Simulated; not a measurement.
Te$_{2}$Pd:
Space group P-3m1 (No. 164); a = 4.041 Å, b = 4.041 Å, c = 5.066 Å, α = 90.00°, β = 90.00°, γ = 120.00°

| atom | site | symmetry | x | y | z |
|---|---|---|---|---|---|
| Te | 2d | 3m. | 0.3333 | 0.6667 | 0.2671 |
| Pd | 1a | -3m. | 0.0000 | 0.0000 | 0.0000 |

Relaxed with PBEsol.

### Question
Decompose the optical modes at the zone centre into irreducible representations, and say which are infrared and Raman allowed.

### Answer
Point group -3m: Γ_opt = A1g + A2u + Eg + Eu. Infrared: A2u, Eu. Raman: A1g, Eg.

### Question
Assign frequencies (DFPT, PBEsol (plane waves, PAW)).

### Answer
Eg 80, A1g 134, A2u 171, Eu 184 cm⁻¹.

The workflow started from a Materials Project entry (that database holds measured and hypothetical structures alike); the Crystallography Open Database files this formula in space group No. 164, but the cells were not matched. Whether it is the stable phase at ambient conditions was not checked. The PBEsol relaxation kept the symmetry of its start; of distortions, only those at the zone centre were tested. No spin polarisation was allowed. As this level gives no gap, phonon frequencies hold no LO–TO term and depend on the k-mesh and smearing (Fermi–Dirac, 0.1 eV here). Scalar-relativistic: spin–orbit coupling is off unless named, which matters more the heavier the elements.

Potentials: the later of the program's two PAW sets.
